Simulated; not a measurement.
BaH2 and its competing phases

All numbers below come from DFT PBE, scalar-relativistic, plane waves, PAW. Settings: cutoff 420 eV, Γ-centred meshes spaced at most about 0.3 Å⁻¹ (2π included), Gaussian smearing. No spin polarisation.

Formation energies are uncorrected and refer to the elements' standard structures at the same level (H₂ as a molecule).

Temperature and zero-point effects are left out. With hydrogen, zero-point motion can shift formation energies by some tens of meV/atom.

The competitors are the elements and 1 reference phase of this chemical system (from databases or known types: BaH2), relaxed at the same level; other known phases may be missing.

The candidate was reached from: Ni2H type (P3m1), changed on relaxing.

```cif
data_structure
_symmetry_space_group_name_H-M 'P-6m2'
_symmetry_Int_Tables_number 187
_cell_length_a 4.1990
_cell_length_b 4.1990
_cell_length_c 3.9674
_cell_angle_alpha 90.000
_cell_angle_beta 90.000
_cell_angle_gamma 120.000
_cell_volume 60.58
loop_
_atom_site_label
_atom_site_type_symbol
_atom_site_symmetry_multiplicity
_atom_site_Wyckoff_symbol
_atom_site_fract_x
_atom_site_fract_y
_atom_site_fract_z
_atom_site_occupancy
Ba1 Ba 1 b 0.00000 0.00000 0.50000 1
H1 H 1 c 0.33333 0.66667 0.00000 1
H2 H 1 f 0.66667 0.33333 0.50000 1
```

Problem. Is it stable, and against what?

Solution. Not the lowest form: another structure of the same formula lies lower. Its formation energy is -0.332 eV/atom. The lowest competing phase at this composition is this:

| phase | space group | source | share of atoms | ΔE_f (eV/atom) |
| --- | --- | --- | --- | --- |
| BaH2 | Pnma (No. 62) | Materials Project | 1.0000 | -0.511 |

The candidate lies 179 meV/atom above this phase. The candidate matches no cell in the subsets of the Crystallography Open Database and the Materials Project at hand. It is metastable at best. Shaken at random and relaxed again it fell by 11 meV/atom, so it probably isn't a firm minimum.
